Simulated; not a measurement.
An input:

Input:
```yaml
crystal:
  lattice:
    - [2.2116092288, 1.2768731836, 0.9036971723]
    - [-2.2116092288, 1.2768731836, 0.9036971723]
    - [0.0, -2.5537463671, 0.9036971723]
  atoms:
    - { symbol: Mo, position: [0.0, 0.0, 0.0] }
kpoints:
  mp_grid: { grid: [18, 18, 18] }
basis: { xc_grid: 2 }
hamiltonian:
  xc: pbesol
  pseudopotentials: { paw: { folder: ./paw }, kind: paw }
scf:
  occupations: { method: gaussian, width: 0.1 }
relax:
  f_tol: 0.002
  max_steps: 60
  cell: { stress_tol: 0.015 }
output: { eigenvalues: true }
```

Problem. How many symmetry operations and irreducible k-points will the run report?

Solution. 12 operations, 580 of 5832 k-points.

Problem. With a cutoff of 420 eV, how many plane waves at Γ?

Solution. 321.

It took roughly 29 core-seconds on shared server cores.

The starting cell is bcc slightly distorted along a threefold axis (space group R-3m), so the run finds fewer symmetry operations than ideal bcc has. It relaxed to bcc (W type, Im-3m). The cell was relaxed with PBEsol under the symmetry of its start. No spin polarisation was allowed.

Potentials: the earlier of the program's two PAW sets. The files were generated under PBE; for other functionals the program regenerates the frozen cores, and for LDA and PBEsol the local potential too.

The program is a plane-wave DFT code.
